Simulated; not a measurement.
CaSe:
```
CELL_PARAMETERS angstrom
      4.86878     0.00000     0.00000
     -2.43439     4.21649     0.00000
      0.00000     0.00000    33.00000
ATOMIC_POSITIONS crystal
  Ca 0.33333 0.66667 0.45954
  Se 0.66667 0.33333 0.45231
  Se 0.33333 0.66667 0.54769
  Ca 0.66667 0.33333 0.54046
```
The layer is periodic in x and y and isolated along z.

Relaxed with r²SCAN+D4. r²SCAN+D4 (plane waves, PAW) gives a gap of 3.95 eV.

### Question
What gap does HSE06 give on the same cell (PAW)?

### Answer
4.24 eV, 0.29 eV more. The hybrid was solved on a coarser mesh and at special points; its gap is the smallest among all of these.

| k | v1 r²SCAN+D4 | c1 r²SCAN+D4 | v1 HSE06 | c1 HSE06 |
|---|---|---|---|---|
| Γ | -0.08 | 3.97 | -0.08 | 4.24 |
| M | -0.09 | 4.37 | ? | ? |
| K | -0.12 | 3.95 | ? | ? |

### Question
Top valence (v1) and lowest conduction level (c1) in eV from each method's valence maximum (which need not be a listed point): supply the withheld HSE06 values.

### Answer

- K, v1 HSE06: -0.15
- K, c1 HSE06: 4.58
- M, v1 HSE06: -0.12
- M, c1 HSE06: 4.91

Cost on shared cores: the r²SCAN+D4 run (SCF on a 12×12×1 mesh, then bands and DOS) around 5 core-minutes (rough), the HSE06 run (SCF on 6×6×1, then a few points) about 30 core-minutes (a rough figure); the tasks are unlike.

Space group P-3m1. The layer was typed in or built on a layer type; whether it exists free-standing was not checked. The cell was relaxed with r²SCAN+D4 under the symmetry of its start; its stability against distortions is not shown here. Scalar-relativistic: spin–orbit coupling is off unless named, which matters more the heavier the elements.

Potentials: the later of the program's two PAW sets.
